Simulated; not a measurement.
ZrSiO₄ (zircon type, space group I4_1/amd)

```yaml
crystal:
  lattice:
    - [-3.31185, 3.31185, 2.99429]
    - [3.31185, -3.31185, 2.99429]
    - [3.31185, 3.31185, -2.99429]
  atoms:
    - { symbol: O, position: [0.13688, 0.32091, 0.81597] }
    - { symbol: O, position: [0.61312, 0.92909, 0.68403] }
    - { symbol: O, position: [0.24507, 0.92909, 0.31597] }
    - { symbol: O, position: [0.50493, 0.32091, 0.18403] }
    - { symbol: O, position: [0.67909, 0.86312, 0.18403] }
    - { symbol: O, position: [0.07091, 0.75493, 0.68403] }
    - { symbol: O, position: [0.07091, 0.38688, 0.31597] }
    - { symbol: O, position: [0.67909, 0.49507, 0.81597] }
    - { symbol: Si, position: [0.50000, 0.50000, 0.00000] }
    - { symbol: Si, position: [0.25000, 0.75000, 0.50000] }
    - { symbol: Zr, position: [0.75000, 0.25000, 0.50000] }
    - { symbol: Zr, position: [0.00000, 0.00000, 0.00000] }
```

Equation-of-state scan: isotropic scaling of the cell above, V₀ being its volume. The atoms relax within the cell's symmetry.

The numbers are results of r2SCAN (plane waves to 500 eV, PAW, scalar-relativistic), not measurements. k mesh 6×6×6 (Γ-centred), Fermi-Dirac smearing 0.05 eV. The energy includes the smearing's −TS. Stress and pressure are positive under compression. With the shape held, the modulus is that of even scaling; a crystal free to change shape is softer. ZrSiO4 is run without spin polarisation. ZrSiO4 was relaxed with its symmetry unable to fall. ΔE is measured from the relaxed starting cell.

```tsv
V (Å³/atom)	ΔE (meV/atom)
9.196	273.5
9.488	withheld
9.780	109.1
10.072	58.3
10.364	24.6
10.656	5.9
10.947	0.0
11.239	5.3
11.531	20.3
11.823	43.5
12.115	74.0
12.407	110.6
12.699	152.6
```

Task: Fit a third-order Birch-Murnaghan form (E₀, V₀, B₀, B₀′ free) to the given rows and predict ΔE at V = 9.488.

Result: Least squares on the 12 given rows: ΔE = E₀ + (9V₀B₀/16)·y²·[2 + (B₀′ − 4)y], y = (V₀/V)^(2/3) − 1, with V₀ = 10.949 Å³/atom, B₀ = 228.2 GPa (160.2 GPa = 1 eV/Å³; the term in eV is multiplied by 1000), B₀′ = 4.40, E₀ = 0.13 meV/atom; root-mean-square residual 0.11 meV/atom. At 9.488 the fit gives 179.8 meV/atom; the calculation gives 179.8 meV/atom, the same to the digits shown. For the pressure the fit gives 44.8 GPa against the computed 44.8 GPa.

(Under strain, the slope of the energy per volume gives the stress and its curvature an elastic modulus.)
